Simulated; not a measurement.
A run. Input:

Input:
```yaml
crystal:
  lattice:
    - [4.0406051351, 0.0, 0.0]
    - [-2.0203025676, 3.4992666937, 0.0]
    - [0.0, 0.0, 5.118649763]
  atoms:
    - { symbol: Se, position: [0.2486660158, 0.0, 0.8333333333] }
    - { symbol: Se, position: [0.0, 0.2486660158, 0.1666666667] }
    - { symbol: Se, position: [0.7513339842, 0.7513339842, 0.5] }
kpoints:
  mp_grid: { grid: [8, 8, 6] }
basis: { xc_grid: 2 }
hamiltonian:
  xc: pbesol
  pseudopotentials: { paw: { folder: ./paw }, kind: paw }
scf:
  occupations: { method: gaussian, width: 0.01 }
relax:
  f_tol: 0.01
  max_steps: 60
  cell: { stress_tol: 0.008 }
output: { eigenvalues: true }
```

Output (shortened):

```
Pseudopotential: Se, paw, valence charge 16
Functional definition: PBEsol
Crystal: 3 atoms, lattice volume = 72.373 Å³
Basis set: ecut = 420 eV, 1409 PW (Γ), exchange–correlation on 60×60×72 points (8 copies of the dense FFT grid, shifted against one another)
Bands: 29, of which v1, the nominal top of the filled ones, is band 24 counted from 1 (23 counted from 0)
Symmetry: 6 space group operations
Space group: P3121 (ITA 152), of the structure as read, at distance tolerance 4.2e-5 Å
k-points: 50 of 384 (time reversal used)
SCF iter   1: F=—  HF=-16272.718394 eV  |F-HF|=—  |Δ(HF+E_count)|=         —  Δρ=2.61e-2  dr2=2.89e-1  ethr=3.10e-3  ⟨swp⟩=6.5  Hψ=6008  notcnv=0
preconditioner: auto → Resta (q_TF=auto, 2.548 Å⁻¹)
SCF iter   2: F=—  HF=-16272.665705 eV  |F-HF|=—  |Δ(HF+E_count)|=   5.27e-2  Δρ=1.43e-2  dr2=8.75e-2  ethr=6.01e-4  ⟨swp⟩=2.0  Hψ=2050  notcnv=0  defer=50
SCF iter   3: F=—  HF=-16272.647830 eV  |F-HF|=—  |Δ(HF+E_count)|=   1.79e-2  Δρ=1.31e-3  dr2=7.77e-4  ethr=1.82e-4  ⟨swp⟩=2.0  Hψ=1973  notcnv=0  defer=50
SCF iter   4: F=—  HF=-16272.648167 eV  |F-HF|=—  |Δ(HF+E_count)|=   3.37e-4  Δρ=2.12e-4  dr2=3.03e-5  ethr=1.62e-6  ⟨swp⟩=2.0  Hψ=2040  notcnv=0  defer=50
SCF iter   5: F=—  HF=-16272.648206 eV  |F-HF|=—  |Δ(HF+E_count)|=   3.88e-5  Δρ=5.15e-5  dr2=2.01e-6  ethr=6.31e-8  ⟨swp⟩=2.0  Hψ=1747  notcnv=0  defer=50
SCF iter   6: F=—  HF=-16272.648208 eV  |F-HF|=—  |Δ(HF+E_count)|=   2.28e-6  Δρ=1.29e-5  dr2=8.60e-8  ethr=2.08e-10  ⟨swp⟩=7.9  Hψ=7612  notcnv=0
SCF iter   7: F=-16272.648208 eV  HF=-16272.648208 eV  |F-HF|=1.38e-8  |Δ(HF+E_count)|=   8.93e-8  Δρ=6.28e-6  dr2=2.21e-8  ethr=1.79e-10  ⟨swp⟩=5.2  Hψ=6009  notcnv=0
SCF 1 converged in 7 iterations: F = -16272.648208 eV  dr2 = 2.21e-8
relax step   1: F+E_penalty+E_count = -16272.64820800 eV  Δ(F+E_penalty+E_count) = +0.000e0 eV  max|allowed force component| = 1.371e-3 eV/Å  Δτ_max = 0.0000 Å  P = -0.013 GPa  Ω = 72.373 Å³  (7 SCF iters, dr2 threshold 1.00e-7 eV, accepted)
Crystal: 3 atoms, lattice volume = 72.322 Å³
iter 1 solved again at ethr=1.43e-9 eV; its pass at ethr=3.10e-3 eV (dr2=6.86e-7 eV) is discarded
SCF iter   1: F=—  HF=-16272.648213 eV  |F-HF|=—  |Δ(HF+E_count)|=         —  Δρ=4.61e-5  dr2=1.02e-6  ethr=1.43e-9  ⟨swp⟩=3.0  Hψ=8137  notcnv=0
preconditioner: auto → Resta (q_TF=auto, 2.548 Å⁻¹)
SCF iter   2: F=—  HF=-16272.648226 eV  |F-HF|=—  |Δ(HF+E_count)|=   1.32e-5  Δρ=2.60e-5  dr2=3.39e-7  ethr=1.43e-9  ⟨swp⟩=1.0  Hψ=1450  notcnv=0
SCF iter   3: F=—  HF=-16272.648226 eV  |F-HF|=—  |Δ(HF+E_count)|=   3.39e-8  Δρ=2.76e-6  dr2=3.77e-9  ethr=7.07e-10  ⟨swp⟩=2.0  Hψ=1899  notcnv=0
SCF iter   4: F=-16272.648226 eV  HF=-16272.648226 eV  |F-HF|=1.76e-10  |Δ(HF+E_count)|=   1.48e-9  Δρ=1.12e-6  dr2=7.11e-10  ethr=4.63e-12  ⟨swp⟩=4.6  Hψ=5497  notcnv=0
SCF 2 converged in 4 iterations: F = -16272.648226 eV  dr2 = 7.11e-10
relax step   2: F+E_penalty+E_count = -16272.64822628 eV  Δ(F+E_penalty+E_count) = -1.828e-5 eV  max|allowed force component| = 2.119e-3 eV/Å  Δτ_max = 0.0001 Å  P = +0.008 GPa  Ω = 72.322 Å³  energy of the carried Pulay correction = +5.606e-6 eV  (4 SCF …
Crystal: 3 atoms, lattice volume = 72.301 Å³
iter 1 solved again at ethr=8.35e-10 eV; its pass at ethr=3.10e-3 eV (dr2=4.01e-7 eV) is discarded
SCF iter   1: F=—  HF=-16272.648218 eV  |F-HF|=—  |Δ(HF+E_count)|=         —  Δρ=3.09e-5  dr2=5.17e-7  ethr=8.35e-10  ⟨swp⟩=3.1  Hψ=7898  notcnv=0
preconditioner: auto → Resta (q_TF=auto, 2.548 Å⁻¹)
SCF iter   2: F=—  HF=-16272.648232 eV  |F-HF|=—  |Δ(HF+E_count)|=   1.33e-5  Δρ=1.71e-5  dr2=1.70e-7  ethr=8.35e-10  ⟨swp⟩=1.2  Hψ=1663  notcnv=0
SCF iter   3: F=—  HF=-16272.648232 eV  |F-HF|=—  |Δ(HF+E_count)|=   2.84e-8  Δρ=2.09e-6  dr2=2.85e-9  ethr=3.53e-10  ⟨swp⟩=2.0  Hψ=1899  notcnv=0
SCF iter   4: F=-16272.648232 eV  HF=-16272.648232 eV  |F-HF|=3.04e-10  |Δ(HF+E_count)|=  7.20e-10  Δρ=1.25e-6  dr2=7.89e-10  ethr=2.97e-12  ⟨swp⟩=4.7  Hψ=5654  notcnv=0
SCF 3 converged in 4 iterations: F = -16272.648232 eV  dr2 = 7.89e-10
relax step   3: F+E_penalty+E_count = -16272.64823159 eV  Δ(F+E_penalty+E_count) = -5.306e-6 eV  max|allowed force component| = 1.490e-3 eV/Å  Δτ_max = 0.0002 Å  P = +0.002 GPa  Ω = 72.301 Å³  energy of the carried Pulay correction = +7.778e-6 eV  (4 SCF …
Crystal: 3 atoms, lattice volume = 72.301 Å³
Basis set: ecut = 420 eV, 1409 PW (Γ), exchange–correlation on 54×54×72 points (8 copies of the dense FFT grid, shifted against one another)
iter 1 solved again at ethr=1.14e-7 eV; its pass at ethr=3.10e-3 eV (dr2=5.48e-5 eV) is discarded
SCF iter   1: F=—  HF=-16272.648217 eV  |F-HF|=—  |Δ(HF+E_count)|=         —  Δρ=1.82e-6  dr2=1.31e-9  ethr=1.14e-7  ⟨swp⟩=3.0  Hψ=9662  notcnv=0
preconditioner: auto → Resta (q_TF=auto, 2.548 Å⁻¹)
SCF iter   2: F=—  HF=-16272.648227 eV  |F-HF|=—  |Δ(HF+E_count)|=   9.95e-6  Δρ=9.04e-7  dr2=3.68e-10  ethr=2.74e-12  ⟨swp⟩=3.0  Hψ=3158  notcnv=0
SCF iter   3: F=—  HF=-16272.648227 eV  |F-HF|=—  |Δ(HF+E_count)|=  1.42e-10  Δρ=3.80e-7  dr2=9.05e-11  ethr=7.67e-13 (applied; sched 1.00e-12)  ⟨swp⟩=1.0  Hψ=1450  notcnv=0
SCF iter   4: F=—  HF=-16272.648227 eV  |F-HF|=—  |Δ(HF+E_count)|=  4.55e-11  Δρ=8.04e-8  dr2=6.02e-12  ethr=1.88e-13 (applied; sched 1.00e-12)  ⟨swp⟩=2.1  Hψ=1792  notcnv=0
SCF iter   5: F=-16272.648227 eV  HF=-16272.648227 eV  |F-HF|=3.64e-12  |Δ(HF+E_count)|=  5.46e-12  Δρ=3.04e-8  dr2=6.10e-13  ethr=1.00e-12  ⟨swp⟩=3.0  Hψ=6690  notcnv=0
SCF 4 converged in 5 iterations: F = -16272.648227 eV  dr2 = 6.10e-13
relax step   4: F+E_penalty+E_count = -16272.64822714 eV  Δ(F+E_penalty+E_count) = +4.447e-6 eV  max|allowed force component| = 1.490e-3 eV/Å  Δτ_max = 0.0000 Å  P = +0.002 GPa  Ω = 72.301 Å³  stress off target by 2.25e-3 GPa  SCF on the basis re-selected at …
basis re-selected at this cell: Δ(F+E_penalty+E_count) = +4.447e-6 eV, ΔP =  0.000 GPa vs the last step
the relaxation is at rest under the 6 symmetry operations that the run kept from its start: a minimum is not shown …
SCF converged after 5 iterations
Stability not checked: this state was not tested for a lower state beside it, because too few of the mixer's solves of this state at the end of the SCF gave a …
Free energy (F): -16272.648227 eV
Harris-Foulkes:  -16272.648227 eV  (|F-HF|=3.64e-12)
Internal energy: -16272.648227 eV  (E = F + TS)
E sigma→0 (E₀):  -16272.648227 eV
Fermi energy:    8.509554 eV
--- Per-component energies (eV) ---
  E_band       = -1178.368272
  E_kinetic    = 328.467951
  E_local      = -7818.540475  (includes V_loc(G=0)·N_el)
  E_nonlocal   = -1055.497063
  E_hartree    = 4103.117891
  E_xc         = -251.956476
  E_vxc        = -268.656191  (∫ρ·V_xc dr)
  E_paw        = -6260.051018  (= ΣΔE_a)
  E_vpaw       = -570.377145  (= ΣTr[D̂ρ^β])
  E_aug_tail   = -0.001110  (compensation charges beyond the density's cutoff)
  E_ewald      = -5321.213284
  E_core_change = 3.025355  (= ΣΔE_core)
  E_smearing   =  0.000000  (= −TS)
  E_closure    = 0.000000  (closes the sum)
  Σ components = -16272.648227   (vs F -16272.648227, Δ=0.00e0)
  [band-id]    e_kinetic+e_local+e_nonlocal+2·e_hartree+e_vxc+e_vpaw+e_augmentation_tail = -1178.368250   (vs E_band -1178.368272, Δ=2.26e-5)
--- Forces (eV/Å), atoms counted from 1 ---
  atom   1  Se     0.00148988     0.00000000     0.00000000
  atom   2  Se    -0.00074494     0.00129028     0.00000000
  atom   3  Se    -0.00074494    -0.00129028     0.00000000
  max |Σ_I F_I| component: 1.39e-17 eV/Å
--- Stress (GPa, compression-positive) ---
        0.001670       0.000000       0.000000
        0.000000       0.001670       0.000000
        0.000000       0.000000       0.002250
  P = ⅓ Tr σ = 0.0019 GPa (0.019 kbar)
--- Band table (eV; the first three rows and the last of 50) ---
  k-point 0: bands = ["-40.3631", "-40.3631", "-40.3350", "-40.3307", "-40.3307", "-40.2924", "-40.1783", "-40.1743", "-40.1743", "-40.1355", "-40.1355", "-40.1341", "-40.1057", "-40.0885", "-40.0885", "-7.9867", "-3.8856", "-3.8856", "4.4011", "4.6348", …
  k-point 1: bands = ["-40.3706", "-40.3544", "-40.3356", "-40.3338", "-40.3259", "-40.2948", "-40.1782", "-40.1756", "-40.1731", "-40.1360", "-40.1349", "-40.1341", "-40.1046", "-40.0910", "-40.0868", "-7.8600", "-5.0195", "-2.7416", "4.1505", "4.4844", …
  k-point 2: bands = ["-40.3756", "-40.3465", "-40.3374", "-40.3357", "-40.3191", "-40.3014", "-40.1780", "-40.1767", "-40.1722", "-40.1365", "-40.1345", "-40.1341", "-40.1019", "-40.0943", "-40.0859", "-7.4832", "-6.0341", "-1.7925", "3.6373", "4.7054", …
  k-point 49: bands = ["-40.3770", "-40.3404", "-40.3403", "-40.3358", "-40.3104", "-40.3104", "-40.1778", "-40.1777", "-40.1712", "-40.1378", "-40.1337", "-40.1335", "-40.1010", "-40.1006", "-40.0813", "-6.0831", "-5.9653", "-3.2227", "1.9545", "2.6566", …
--- Relaxed structure (3 steps of the walk, 3 accepted, 1 SCFs on fresh bases) ---
  F+E_penalty+E_count = -16272.64822714 eV   max|allowed force component| = 1.490e-3 eV/Å   (the final SCF, on the basis selected at the relaxed cell)
  cell:  # Å, volume = 72.3007 Å³
    - [4.036914542817065, 2.8841165992705228e-11, 0.0]
    - [-2.0184572714335096, 3.4960705469720006, 0.0]
    - [0.0, 0.0, 5.1228663509748165]
  atoms:
    - { symbol: Se, position: [0.24874527597054294, 0.0, 0.8333333333333333] }
    - { symbol: Se, position: [0.0, 0.248745275970543, 0.1666666666666667] }
    - { symbol: Se, position: [0.7512547240294569, 0.751254724029457, 0.5] }
```

Cost: around 23 core-seconds (rough) on shared cores.

Space group P3_121 (trigonal Se type). The cell was relaxed with PBEsol under the symmetry of its start. A crystal of weakly bound chains computed without a dispersion correction: the cell and the soft elastic constants depend strongly on that. Spin–orbit coupling is left out wherever it is not named.

Potentials: the earlier of the program's two PAW sets. The files were generated under PBE; for other functionals the program regenerates the frozen cores, and for LDA and PBEsol the local potential too.

The program is a plane-wave DFT code.
